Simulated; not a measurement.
Data:

TaAg:
```cif
data_Ag4Ta4
_chemical_formula_sum 'Ta4 Ag4'
_space_group_name_H-M_alt 'Cmcm'
_space_group_IT_number 63
_space_group_name_Hall '-C 2c 2'
_cell_length_a 2.67746
_cell_length_b 11.31435
_cell_length_c 4.50058
_cell_angle_alpha 90.000
_cell_angle_beta 90.000
_cell_angle_gamma 90.000
loop_
_atom_site_label
_atom_site_type_symbol
_atom_site_symmetry_multiplicity
_atom_site_Wyckoff_symbol
_atom_site_fract_x
_atom_site_fract_y
_atom_site_fract_z
_atom_site_occupancy
Ta1 Ta 4 c 0.00000 0.31941 0.25000 1
Ag1 Ag 4 c 0.00000 0.06413 0.25000 1
```
(The calculation used a cell of 4 atoms; values per cell refer to that cell.)

This is the PBEsol-relaxed structure.

### Question
All from PBEsol (plane waves, PAW), unless another level is named. Give the formation energy from the elements (no fitted shifts).

### Answer
0.28 eV/atom.

### Question
Predict the density of states at the Fermi level.

### Answer
0.52 states/eV per atom (mean over ±0.08 eV).

The start of the workflow was typed in or built on a structure type; neither database checked (COD, Materials Project) lists it. Its standing as an ambient phase is unchecked. The cell was relaxed with PBEsol under the symmetry of its start; its stability against distortions is not shown here. The run is not spin-polarised. Its formation energy is positive at this level, so the cell may be metastable or incomplete. The references are the lowest solids computed at this level, not always the standard phases. Spin–orbit coupling is left out wherever it is not named.

Potentials: the earlier of the program's two PAW sets. The files were generated under PBE; for other functionals the program regenerates the frozen cores, and for LDA and PBEsol the local potential too.
